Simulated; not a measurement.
Input:

Input:
```yaml
crystal:
  lattice:
    - [1.9121539422, -5.3471836928, 0.0]
    - [1.9121539422, 5.3471836928, 0.0]
    - [0.0, 0.0, 12.6530951952]
  atoms:
    - { symbol: Si, position: [0.7570048037, 0.2429951963, 0.9451208831] }
    - { symbol: Si, position: [0.2429951963, 0.7570048037, 0.0548791169] }
    - { symbol: Si, position: [0.2429951963, 0.7570048037, 0.4451208831] }
    - { symbol: Si, position: [0.7570048037, 0.2429951963, 0.5548791169] }
    - { symbol: Si, position: [0.4287583186, 0.5712416814, 0.1571899812] }
    - { symbol: Si, position: [0.5712416814, 0.4287583186, 0.8428100188] }
    - { symbol: Si, position: [0.5712416814, 0.4287583186, 0.6571899812] }
    - { symbol: Si, position: [0.4287583186, 0.5712416814, 0.3428100188] }
    - { symbol: Si, position: [0.9711860398, 0.0288139602, 0.9093775387] }
    - { symbol: Si, position: [0.0288139602, 0.9711860398, 0.0906224613] }
    - { symbol: Si, position: [0.0288139602, 0.9711860398, 0.4093775387] }
    - { symbol: Si, position: [0.9711860398, 0.0288139602, 0.5906224613] }
kpoints:
  mp_grid: { grid: [8, 8, 3] }
basis: { xc_grid: 2 }
hamiltonian:
  xc: pbesol
  pseudopotentials: { paw: { folder: ./paw }, kind: paw }
scf:
  occupations: { method: gaussian, width: 0.01 }
relax:
  f_tol: 0.002
  max_steps: 60
  cell: { stress_tol: 0.008 }
output: { eigenvalues: true }
```

Output (shortened):

```
Pseudopotential: Si, paw, valence charge 4
Functional definition: PBEsol
Crystal: 12 atoms, lattice volume = 258.747 Å³
Basis set: ecut = 420 eV, 5069 PW (Γ), exchange–correlation on 80×80×180 points (8 copies of the dense FFT grid, shifted against one another)
Bands: 36, of which v1, the nominal top of the filled ones, is band 24 counted from 1 (23 counted from 0)
Symmetry: 8 space group operations
Space group: Cmcm (ITA 63), of the structure as read, at distance tolerance 6.4e-5 Å
k-points: 42 of 192
SCF iter   1: F=—  HF=-7458.432834 eV  |F-HF|=—  |Δ(HF+E_count)|=         —  Δρ=4.41e-2  dr2=5.60e0  ethr=3.10e-3  ⟨swp⟩=8.3  Hψ=9013  notcnv=0  defer=19
preconditioner: auto → Resta (q_TF=auto, 2.060 Å⁻¹)
SCF iter   2: F=—  HF=-7457.289781 eV  |F-HF|=—  |Δ(HF+E_count)|=    1.14e0  Δρ=2.43e-2  dr2=1.72e0  ethr=3.10e-3  ⟨swp⟩=3.8  Hψ=2813  notcnv=0  defer=240
SCF iter   3: F=—  HF=-7456.799838 eV  |F-HF|=—  |Δ(HF+E_count)|=   4.90e-1  Δρ=2.29e-3  dr2=3.06e-2  ethr=3.10e-3  ⟨swp⟩=3.4  Hψ=2486  notcnv=0  defer=240
SCF iter   4: F=—  HF=-7456.809388 eV  |F-HF|=—  |Δ(HF+E_count)|=   9.55e-3  Δρ=8.85e-4  dr2=5.14e-3  ethr=6.37e-5  ⟨swp⟩=2.9  Hψ=2215  notcnv=0  defer=240
SCF iter   5: F=—  HF=-7456.814751 eV  |F-HF|=—  |Δ(HF+E_count)|=   5.36e-3  Δρ=2.07e-4  dr2=3.76e-4  ethr=1.07e-5  ⟨swp⟩=3.1  Hψ=2528  notcnv=0  defer=240
SCF iter   6: F=—  HF=-7456.815579 eV  |F-HF|=—  |Δ(HF+E_count)|=   8.28e-4  Δρ=5.89e-5  dr2=1.42e-5  ethr=7.82e-7  ⟨swp⟩=2.5  Hψ=2550  notcnv=0  defer=240
SCF iter   7: F=—  HF=-7456.815541 eV  |F-HF|=—  |Δ(HF+E_count)|=   3.83e-5  Δρ=1.15e-5  dr2=4.83e-7  ethr=2.96e-8  ⟨swp⟩=2.3  Hψ=2681  notcnv=0  defer=240
SCF iter   8: F=-7456.815543 eV  HF=-7456.815543 eV  |F-HF|=3.67e-8  |Δ(HF+E_count)|=   2.46e-6  Δρ=1.95e-6  dr2=1.81e-8  ethr=2.08e-10  ⟨swp⟩=16.0  Hψ=10704  notcnv=0
SCF 1 converged in 8 iterations: F = -7456.815543 eV  dr2 = 1.81e-8
relax step   1: F+E_penalty+E_count = -7456.81554332 eV  Δ(F+E_penalty+E_count) = +0.000e0 eV  max|allowed force component| = 4.650e-3 eV/Å  Δτ_max = 0.0000 Å  P =  0.000 GPa  Ω = 258.747 Å³  (8 SCF iters, dr2 threshold 1.00e-7 eV, accepted)
Crystal: 12 atoms, lattice volume = 258.726 Å³
Basis set: ecut = 420 eV, 5061 PW (Γ), exchange–correlation on 80×80×180 points (8 copies of the dense FFT grid, shifted against one another)
iter 1 solved again at ethr=7.04e-9 eV; its pass at ethr=3.10e-3 eV (dr2=3.38e-6 eV) is discarded
SCF iter   1: F=—  HF=-7456.815606 eV  |F-HF|=—  |Δ(HF+E_count)|=         —  Δρ=3.84e-5  dr2=5.16e-6  ethr=7.04e-9  ⟨swp⟩=3.1  Hψ=6596  notcnv=0
preconditioner: auto → Resta (q_TF=auto, 2.060 Å⁻¹)
SCF iter   2: F=—  HF=-7456.815550 eV  |F-HF|=—  |Δ(HF+E_count)|=   5.56e-5  Δρ=2.02e-5  dr2=1.20e-6  ethr=7.04e-9  ⟨swp⟩=2.6  Hψ=2356  notcnv=0
SCF iter   3: F=—  HF=-7456.815550 eV  |F-HF|=—  |Δ(HF+E_count)|=   2.82e-7  Δρ=2.98e-6  dr2=2.83e-8  ethr=2.51e-9  ⟨swp⟩=2.5  Hψ=2549  notcnv=0
SCF iter   4: F=—  HF=-7456.815550 eV  |F-HF|=—  |Δ(HF+E_count)|=   3.19e-9  Δρ=6.58e-7  dr2=2.92e-9  ethr=5.89e-11  ⟨swp⟩=2.4  Hψ=2366  notcnv=0
SCF iter   5: F=-7456.815550 eV  HF=-7456.815550 eV  |F-HF|=5.76e-10  |Δ(HF+E_count)|=   2.95e-9  Δρ=2.06e-7  dr2=2.82e-10  ethr=2.82e-12  ⟨swp⟩=8.9  Hψ=7244  notcnv=0
SCF 2 converged in 5 iterations: F = -7456.815550 eV  dr2 = 2.82e-10
relax step   2: F+E_penalty+E_count = -7456.81554972 eV  Δ(F+E_penalty+E_count) = -6.403e-6 eV  max|allowed force component| = 2.102e-3 eV/Å  Δτ_max = 0.0005 Å  P = -0.001 GPa  Ω = 258.726 Å³  energy of the carried Pulay correction = +3.589e-7 eV  (5 SCF …
Crystal: 12 atoms, lattice volume = 258.727 Å³
iter 1 solved again at ethr=6.77e-10 eV; its pass at ethr=3.10e-3 eV (dr2=3.25e-7 eV) is discarded
SCF iter   1: F=—  HF=-7456.815607 eV  |F-HF|=—  |Δ(HF+E_count)|=         —  Δρ=1.26e-5  dr2=5.01e-7  ethr=6.77e-10  ⟨swp⟩=3.1  Hψ=6171  notcnv=0
preconditioner: auto → Resta (q_TF=auto, 2.060 Å⁻¹)
SCF iter   2: F=—  HF=-7456.815553 eV  |F-HF|=—  |Δ(HF+E_count)|=   5.46e-5  Δρ=7.04e-6  dr2=1.52e-7  ethr=6.77e-10  ⟨swp⟩=2.1  Hψ=2322  notcnv=0
SCF iter   3: F=—  HF=-7456.815553 eV  |F-HF|=—  |Δ(HF+E_count)|=   4.32e-8  Δρ=8.42e-7  dr2=1.73e-9  ethr=3.17e-10  ⟨swp⟩=3.1  Hψ=2562  notcnv=0
SCF iter   4: F=-7456.815553 eV  HF=-7456.815553 eV  |F-HF|=4.09e-11  |Δ(HF+E_count)|=  2.09e-11  Δρ=2.96e-7  dr2=2.45e-10  ethr=1.00e-12  ⟨swp⟩=8.5  Hψ=7656  notcnv=0
SCF 3 converged in 4 iterations: F = -7456.815553 eV  dr2 = 2.45e-10
relax step   3: F+E_penalty+E_count = -7456.81555257 eV  Δ(F+E_penalty+E_count) = -2.848e-6 eV  max|allowed force component| = 3.688e-4 eV/Å  Δτ_max = 0.0001 Å  P =  0.000 GPa  Ω = 258.727 Å³  energy of the carried Pulay correction = +3.319e-7 eV  (4 SCF …
Crystal: 12 atoms, lattice volume = 258.727 Å³
iter 1 solved again at ethr=7.11e-7 eV; its pass at ethr=3.10e-3 eV (dr2=3.41e-4 eV) is discarded
SCF iter   1: F=—  HF=-7456.815653 eV  |F-HF|=—  |Δ(HF+E_count)|=         —  Δρ=1.41e-6  dr2=5.30e-9  ethr=7.11e-7  ⟨swp⟩=5.1  Hψ=13835  notcnv=0
preconditioner: auto → Resta (q_TF=auto, 2.060 Å⁻¹)
SCF iter   2: F=—  HF=-7456.815552 eV  |F-HF|=—  |Δ(HF+E_count)|=   1.01e-4  Δρ=5.61e-7  dr2=1.06e-9  ethr=1.10e-11  ⟨swp⟩=4.2  Hψ=4363  notcnv=0
SCF iter   3: F=—  HF=-7456.815552 eV  |F-HF|=—  |Δ(HF+E_count)|=  9.19e-11  Δρ=3.76e-7  dr2=4.50e-10  ethr=2.20e-12  ⟨swp⟩=1.0  Hψ=1512  notcnv=0
SCF iter   4: F=—  HF=-7456.815552 eV  |F-HF|=—  |Δ(HF+E_count)|=  7.28e-12  Δρ=5.85e-8  dr2=1.50e-11  ethr=1.00e-12  ⟨swp⟩=2.6  Hψ=2365  notcnv=0
SCF iter   5: F=-7456.815552 eV  HF=-7456.815552 eV  |F-HF|=3.64e-12  |Δ(HF+E_count)|=  5.46e-12  Δρ=2.68e-8  dr2=1.42e-12  ethr=1.00e-12  ⟨swp⟩=6.5  Hψ=6710  notcnv=0
SCF 4 converged in 5 iterations: F = -7456.815552 eV  dr2 = 1.42e-12
relax step   4: F+E_penalty+E_count = -7456.81555198 eV  Δ(F+E_penalty+E_count) = +5.971e-7 eV  max|allowed force component| = 3.698e-4 eV/Å  Δτ_max = 0.0000 Å  P =  0.000 GPa  Ω = 258.727 Å³  stress off target by 8.78e-4 GPa  SCF on the basis re-selected at …
basis re-selected at this cell: Δ(F+E_penalty+E_count) = +5.971e-7 eV, ΔP = +0.000 GPa vs the last step
the relaxation is at rest under the 8 symmetry operations that the run kept from its start: a minimum is not shown …
SCF converged after 5 iterations
Stability not checked: this state was not tested for a lower state beside it, because too few of the mixer's solves of this state at the end of the SCF gave a …
Free energy (F): -7456.815552 eV
Harris-Foulkes:  -7456.815552 eV  (|F-HF|=3.64e-12)
Internal energy: -7456.815552 eV  (E = F + TS)
E sigma→0 (E₀):  -7456.815552 eV
Fermi energy:    5.693229 eV
--- Per-component energies (eV) ---
  E_band       = 16.849473
  E_kinetic    = 485.606156
  E_local      = -505.843148  (includes V_loc(G=0)·N_el)
  E_nonlocal   = 274.794522
  E_hartree    = 176.742774
  E_xc         = -670.028815
  E_vxc        = -572.304407  (∫ρ·V_xc dr)
  E_paw        = -5972.730688  (= ΣΔE_a)
  E_vpaw       = -18.889656  (= ΣTr[D̂ρ^β])
  E_aug_tail   = 0.000453  (compensation charges beyond the density's cutoff)
  E_ewald      = -1245.735535
  E_core_change = 0.378728  (= ΣΔE_core)
  E_smearing   =  0.000000  (= −TS)
  E_closure    = 0.000000  (closes the sum)
  Σ components = -7456.815552   (vs F -7456.815552, Δ=0.00e0)
  [band-id]    e_kinetic+e_local+e_nonlocal+2·e_hartree+e_vxc+e_vpaw+e_augmentation_tail = 16.849468   (vs E_band 16.849473, Δ=-4.89e-6)
--- Forces (eV/Å), atoms counted from 1 ---
  atom   1  Si     0.00000000     0.00006318     0.00019320
  atom   2  Si     0.00000000    -0.00006318    -0.00019320
  atom   3  Si     0.00000000    -0.00006318     0.00019320
  atom   4  Si     0.00000000     0.00006318    -0.00019320
  atom   5  Si     0.00000000    -0.00005240     0.00036977
  atom   6  Si     0.00000000     0.00005240    -0.00036977
  atom   7  Si     0.00000000     0.00005240     0.00036977
  atom   8  Si     0.00000000    -0.00005240    -0.00036977
  atom   9  Si     0.00000000    -0.00016595    -0.00009980
  atom  10  Si     0.00000000     0.00016595     0.00009980
  atom  11  Si     0.00000000     0.00016595    -0.00009980
  atom  12  Si     0.00000000    -0.00016595     0.00009980
  max |Σ_I F_I| component: 1.28e-16 eV/Å
--- Stress (GPa, compression-positive) ---
        0.000064       0.000000       0.000000
        0.000000       0.000439       0.000000
        0.000000       0.000000      -0.000878
  P = ⅓ Tr σ = -0.0001 GPa (-0.001 kbar)
--- Band table (eV; the first three rows and the last of 42) ---
  k-point 0: bands = ["-6.6586", "-6.3248", "-5.0846", "-3.7528", "-3.2248", "-2.4277", "-1.4439", "-0.9826", "-0.6721", "0.3878", "0.4941", "1.1241", "1.6452", "1.8180", "2.9415", "3.1710", "3.6305", "3.7119", "3.8311", "3.9060", "4.1931", "4.5059", …
  k-point 1: bands = ["-6.5948", "-6.4345", "-4.8276", "-4.2514", "-2.8278", "-2.5186", "-1.2465", "-1.0069", "-0.6298", "-0.1909", "0.6286", "0.9208", "1.9988", "2.0836", "3.0595", "3.2390", "3.4287", "3.7891", "3.8209", "3.9096", "4.1551", "4.4088", …
  k-point 2: bands = ["-6.5025", "-6.1677", "-4.9510", "-3.6180", "-3.1551", "-2.4386", "-1.6455", "-0.7109", "-0.4420", "0.1545", "0.2695", "1.0928", "1.5196", "1.8639", "2.4209", "2.9249", "3.0504", "3.0523", "3.5090", "3.5095", "3.8357", "4.0023", …
  k-point 41: bands = ["-5.7381", "-5.5367", "-5.1628", "-5.1136", "-4.2036", "-3.6355", "-2.2196", "-1.7598", "-0.0017", "0.5918", "1.7824", "2.2967", "2.5651", "2.7052", "3.5958", "3.6262", "3.8225", "4.0054", "4.2941", "4.3313", "4.3715", "4.4162", …
--- Relaxed structure (3 steps of the walk, 3 accepted, 1 SCFs on fresh bases) ---
  F+E_penalty+E_count = -7456.81555198 eV   max|allowed force component| = 3.698e-4 eV/Å   (the final SCF, on the basis selected at the relaxed cell)
  cell:  # Å, volume = 258.7272 Å³
    - [1.911909110509632, -5.348009161084185, 0.0]
    - [1.911909110509632, 5.348009161084185, 0.0]
    - [1.6112457811928528e-19, 0.0, 12.651812731837696]
  atoms:
    - { symbol: Si, position: [0.757024171529794, 0.24297582847020605, 0.9451014318599216] }
    - { symbol: Si, position: [0.24297582847020605, 0.757024171529794, 0.05489856814007841] }
    - { symbol: Si, position: [0.24297582847020605, 0.757024171529794, 0.44510143185992146] }
    - { symbol: Si, position: [0.757024171529794, 0.24297582847020605, 0.5548985681400784] }
    - { symbol: Si, position: [0.4287263039471457, 0.5712736960528545, 0.15720226955305652] }
    - { symbol: Si, position: [0.5712736960528545, 0.4287263039471457, 0.8427977304469434] }
    - { symbol: Si, position: [0.5712736960528545, 0.4287263039471457, 0.6572022695530565] }
    - { symbol: Si, position: [0.4287263039471457, 0.5712736960528545, 0.34279773044694345] }
    - { symbol: Si, position: [0.9711834902843461, 0.028816509715653915, 0.9093636244465236] }
    - { symbol: Si, position: [0.028816509715653915, 0.9711834902843461, 0.09063637555347624] }
    - { symbol: Si, position: [0.028816509715653915, 0.9711834902843461, 0.40936362444652374] }
    - { symbol: Si, position: [0.9711834902843461, 0.028816509715653915, 0.5906363755534761] }
```

Cost: very roughly 50 core-seconds on shared cores.

The first step of the workflow began from a Materials Project structure, measured or hypothetical; the Crystallography Open Database copy checked does not list it. It is not the phase usual at ambient conditions (space group No. 227). The PBEsol relaxation kept the symmetry of its start; whether a distortion lowers the energy is not shown.

Potentials: the earlier of the program's two PAW sets. The files were generated under PBE; for other functionals the program regenerates the frozen cores, and for LDA and PBEsol the local potential too.

The program is a plane-wave DFT code.
